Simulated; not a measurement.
Values for one crystal, relaxed and computed with an electronic-structure code at the r²SCAN level (PAW); other levels are named.

| Quantity | Value |
|---|---|
| Volume per atom | 12.25 Å³ |
| Electronic character | metallic (no gap) |
| Formation energy from the elements (no fitted shifts) | -88 meV/atom |
| Density of states at the Fermi level | 0.19 states/eV per atom (mean over ±0.08 eV) |

Problem. Which of these materials gives this?
(A) GaCo4Ge3, R3 (Ga on 3a, Co on 3a, Co on 9b, Ge on 9b)
(B) YCo2Ge2, I4/mmm (Y on 2a, Co on 4d, Ge on 4e)
(C) YSnGe, Cmcm (Y on 4c, Sn on 4c, Ge on 4c)
(D) LaNiGe3, I4mm (La on 2a, Ni on 2a, Ge on 4b, Ge on 2a)

Solution. A, GaCo4Ge3, R3 (Ga on 3a, Co on 3a, Co on 9b, Ge on 9b)

The workflow started from a Materials Project entry (that database holds measured and hypothetical structures alike); the Crystallography Open Database copy checked does not list it. With Ga and Ge taken as one species the cell has the higher symmetry P2_13, so it may be an ordered model of a mixed-site phase. Its standing as an ambient phase is unchecked. The cell was relaxed with r²SCAN under the symmetry of its start; its stability against distortions is not shown here. The final state is ferromagnetic, the only order run, not a proven ground state. Other orbital occupations within this spin state were not tried. The references are the lowest solids computed at this level, not always the standard phases. Scalar-relativistic: spin–orbit coupling is off unless named, which matters more the heavier the elements.

Potentials: the later of the program's two PAW sets.
